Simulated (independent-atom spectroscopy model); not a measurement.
Ion backscattering of NaSrHfNbO₆

Material: NaSrHfNbO₆, density 5.84 g/cm³ (from a DFT-relaxed cell). Simulated ion backscattering from a thin film (Rutherford cross sections with L'Ecuyer screening, mean atomic weights, no energy loss or resonances); ideal resolution, and atoms about as light as the ion give no peak.

Input settings:

```yaml
task: "rbs"
elements: ["Na", "Sr", "Hf", "Nb", "O"]
counts: [1, 1, 1, 1, 6]
density: 5.84   # g/cm^3
ion: "H"
ion_energy: 0.2   # MeV
scattering_angle: 165   # deg
```

Conditions: 0.2 MeV ¹H ions, scattering angle 165°.

```
energy (keV)  assignment  relative intensity  kinematic factor  cross section (b/sr)
       156.1           O                 7.9            0.7805                  2.12
       168.3          Na                 2.5            0.8417                  4.02
       191.2          Sr                29.1            0.9558                  46.9
       191.7          Nb                33.8            0.9583                  54.4
       195.6          Hf               100.0            0.9781                   161
```

Problem. How do the shares of the listed intensity compare with the atomic fractions?

Solution. Hf: 57.7 % of the intensity, 10.0 % of the atoms; Nb: 19.5 % of the intensity, 10.0 % of the atoms; Sr: 16.8 % of the intensity, 10.0 % of the atoms; O: 4.6 % of the intensity, 60.0 % of the atoms; Na: 1.4 % of the intensity, 10.0 % of the atoms. The Rutherford cross section grows roughly as Z².
